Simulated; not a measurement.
K$_{3}$IO:
```
CELL_PARAMETERS angstrom
      5.37540     0.00000     0.00000
      0.00000     5.37540     0.00000
      0.00000     0.00000     5.37540
ATOMIC_POSITIONS crystal
  O  0.00000 0.00000 0.00000
  I  0.50000 0.50000 0.50000
  K  0.50000 0.00000 0.00000
  K  0.00000 0.50000 0.00000
  K  0.00000 0.00000 0.50000
```

This is the PBE-relaxed structure.

**Question.** All from the unnamed program at the PBE level (PAW), unless another level is named. Give the formation energy from the elements (no fitted shifts).

**Answer.** -1.24 eV/atom.

**Question.** What about the band gap?

**Answer.** 1.04 eV (direct).

**Question.** Next, the weight of the conduction-edge state by species (Voronoi cells)?

**Answer.** K 71 %, I 23 %, O 6 %.

Space group Pm-3m (anti-perovskite). The workflow started from an entry of the Crystallography Open Database (COD). Whether it is the stable phase at ambient conditions was not checked. The PBE relaxation kept the symmetry of its start; whether a distortion lowers the energy is not shown. The references are the lowest solids computed at this level, not always the standard phases (solids in place of the gases). Spin–orbit coupling is left out wherever it is not named.

Potentials: the later of the program's two PAW sets.
